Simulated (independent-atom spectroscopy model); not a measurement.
## Electron backscattering and penetration of InAgSeS

Material: InAgSeS, density 5.082 g/cm³ (from a DFT-relaxed cell). Monte Carlo simulation with 6000 electron tracks, free-atom Dirac elastic cross sections and the Joy-Luo stopping power; no straggling, secondaries or channelling.

Beam tilt 0° from the normal.

```tsv
beam (keV)	backscatter coefficient	mean exit energy / beam energy	depth holding 99 % of tracks (nm)	median deposition depth (nm)	radius holding 90 % of exits (nm)
5	0.35	0.72	200	63	100
20	0.36	0.72	1800	550	990
25	0.36	0.72	2700	810	1500
```

Run: 1.4 s of CPU time on 1 thread of Intel(R) Xeon(R) Processor @ 2.60GHz (shared host), peak memory 0.87 GiB.
